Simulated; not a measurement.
A starting guess for Te:

```
CELL_PARAMETERS angstrom
      4.45600     0.00000     0.00000
     -2.22800     3.85901     0.00000
      0.00000     0.00000     5.92100
ATOMIC_POSITIONS crystal
  Te 0.26360 0.00000 0.33333
  Te 0.00000 0.26360 0.66667
  Te 0.73640 0.73640 0.00000
```

Task: What pressure and largest force component does r²SCAN (plane waves, PAW) find here?

Result: 1.5 GPa and 0.06 eV/Å.

Task: Cell and atoms are relaxed under the start's symmetry. What changes?

Result: The volume grows by 7.4 % and the energy changes by -9 meV/atom; space group P3_121. Structure at the end of this first relaxation, on a coarse k-mesh:
```
CELL_PARAMETERS angstrom
      4.62448     0.00000     0.00000
     -2.31224     4.00492     0.00000
      0.00000     0.00000     5.90308
ATOMIC_POSITIONS crystal
  Te 0.25326 0.00000 0.33333
  Te 0.00000 0.25326 0.66667
  Te 0.74674 0.74674 0.00000
```

The cell was relaxed with r²SCAN under the symmetry of its start. A crystal of weakly bound chains computed without a dispersion correction: the cell and the soft elastic constants depend strongly on that. Scalar-relativistic: spin–orbit coupling is off unless named, which matters more the heavier the elements.

Potentials: the later of the program's two PAW sets.
